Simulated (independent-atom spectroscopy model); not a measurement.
**Angle-resolved photoemission from 0.5 nm Rh on MgO**

Model calculation of the angle-resolved photoelectron peak ratio of a uniform film on a substrate, with effective attenuation lengths from TPP-2M inelastic mean free paths (nominal band gaps) corrected for elastic scattering by the single-scattering albedo, Dirac-Hartree-Slater cross sections, magic-angle geometry in the dipole approximation. Angles are from the surface normal. Film Rh (11.23 g/cm³) on MgO (3.58 g/cm³), photon energy 9251.7 eV, peaks Rh 2p3/2 (film) and Mg 1s (substrate).

Attenuation lengths: 5.55 nm for the film peak in the film, 6.90 nm for the substrate peak in the film and 12.8 nm in the substrate.

The ratio is R = R∞·[1 − exp(−d/(L_f cos θ))]/exp(−d/(L_s cos θ)), with L_f and L_s the first two lengths and R∞ = 4.102 the ratio of the bulk signals, which holds the third.

```
emission angle (°)  film/substrate ratio
                 0                 0.380
                10                 0.386
                20                 0.405
                30                 0.440
                40                 0.500
                45                 0.543
                50                 0.600
                55                 0.676
```
